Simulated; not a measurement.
Ga₂PN:
```cif
data_Ga2NP
_chemical_formula_sum 'Ga2 P1 N1'
_space_group_name_H-M_alt 'P 1'
_space_group_IT_number 1
_cell_length_a 3.51481
_cell_length_b 3.51481
_cell_length_c 5.83411
_cell_angle_alpha 90.000
_cell_angle_beta 90.000
_cell_angle_gamma 120.000
loop_
_space_group_symop_operation_xyz
  'x, y, z'
loop_
_atom_site_label
_atom_site_type_symbol
_atom_site_fract_x
_atom_site_fract_y
_atom_site_fract_z
_atom_site_occupancy
Ga1 Ga 0.00000 0.00000 0.46774 1
Ga2 Ga 0.66667 0.33333 0.03790 1
P1 P 0.00000 0.00000 0.87092 1
N1 N 0.66667 0.33333 0.37344 1
```

Relaxed with r²SCAN.

### Question
Tabulate the valence density and the electron localisation function along the shortest Ga–N contact (1.96 Å), plane-wave PAW r²SCAN.

### Answer


| distance from Ga (Å) | density (e/Å³) | ELF |
|---|---|---|
| 0.20 | 33.78 | -0.06 |
| 0.29 | 20.31 | 0.01 |
| 0.39 | 10.41 | 0.04 |
| 0.49 | 4.77 | 0.05 |
| 0.59 | 2.20 | 0.11 |
| 0.69 | 1.18 | 0.18 |
| 0.78 | 0.81 | 0.24 |
| 0.88 | 0.70 | 0.33 |
| 0.98 | 0.73 | 0.48 |
| 1.08 | 0.85 | 0.68 |
| 1.17 | 1.05 | 0.81 |
| 1.27 | 1.36 | 0.86 |
| 1.37 | 1.84 | 0.84 |
| 1.47 | 2.47 | 0.79 |
| 1.57 | 3.08 | 0.65 |
| 1.66 | 3.41 | 0.41 |
| 1.76 | 3.42 | 0.17 |

The density is the valence pseudo-density with augmentation charge, so density and ELF within about 1 Å of a nucleus are not all-electron values. ELF lies between 0 and 1 by definition; the −0.06 at 0.20 Å is a numerical artefact near the Ga nucleus.

Space group P3m1. The start of the workflow was typed in or built on a structure type; neither database checked (COD, Materials Project) lists it. Its standing as an ambient phase is unchecked. Symmetry was held in the r²SCAN relaxation; its stability against distortions is not shown here.

Potentials: the earlier of the program's two PAW sets. The files were generated under PBE; for other functionals the program regenerates the frozen cores, and for LDA and PBEsol the local potential too.
